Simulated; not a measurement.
EuBPd3:
```yaml
crystal:
  lattice:
    - [4.33746, 0.00000, 0.00000]
    - [0.00000, 4.33746, 0.00000]
    - [0.00000, 0.00000, 4.33746]
  atoms:
    - { symbol: Eu, position: [0.00000, 0.00000, 0.00000], spin: 6.9 }
    - { symbol: Pd, position: [0.00000, 0.50000, 0.50000] }
    - { symbol: Pd, position: [0.50000, 0.00000, 0.50000] }
    - { symbol: Pd, position: [0.50000, 0.50000, 0.00000] }
    - { symbol: B, position: [0.50000, 0.50000, 0.50000], spin: 0.0 }
```

Relaxed with r²SCAN.

Map the electron localisation function on the plane through (0.000, 0.000, 0.000) spanned by u = [1, 0, 0] and v = [0, 1, 1] in lattice vectors, from DFT-r²SCAN with PAW potentials.

x is the fraction of u, y of v (the angle between them is 90°; rows are the nearest grid lines); atoms in the plane: Eu at (0.00, 0.00), Pd at (0.00, 0.50), B at (0.50, 0.50).
```
|00699731011211013799600|
|02899730011211003799820|
|99997310122222101379999|
|99874101122222110147899|
|76531001222222210013567|
|00001122222222222110000|
|11111222333333322211111|
|22222233344444333222222|
|55432245677777654223455|
|66542246788788764224566|
|66653247875557874235666|
|24665347730003774356642|
|24665347730003774356642|
|66653247875557874235666|
|66542246788788764224566|
|55432245677777654223455|
|22222233344444333222222|
|11111222333333322211111|
|00001122222222222110000|
|76531001222222210013567|
|99874101122222110147899|
|99997310122222101379999|
|02899730011211003799820|
|00699731011211013799600|
```
Scale: ten equal steps from 0.001 (start of '0') to 0.797 (end of '9'), in the order '0123456789'; x runs from 0.000 to 1.00, y from 0.000 (bottom) to 1.00 (top).

The density is the valence pseudo-density with augmentation charge, so density and ELF within about 1 Å of a nucleus are not all-electron values.

Space group Pm-3m (cubic perovskite). The workflow started from an entry of the Crystallography Open Database (COD). Its standing as an ambient phase is unchecked. Symmetry was held in the r²SCAN relaxation; its stability against distortions is not shown here. Spin order of the final state: ferromagnetic, the only order run, not a proven ground state. The 4f shell is in the valence, and the state reached may lie above the lowest one. Other orbital occupations within this spin state were not tried. No Hubbard U is applied. Scalar-relativistic: spin–orbit coupling is off unless named, which matters more the heavier the elements.

Potentials: the later of the program's two PAW sets.
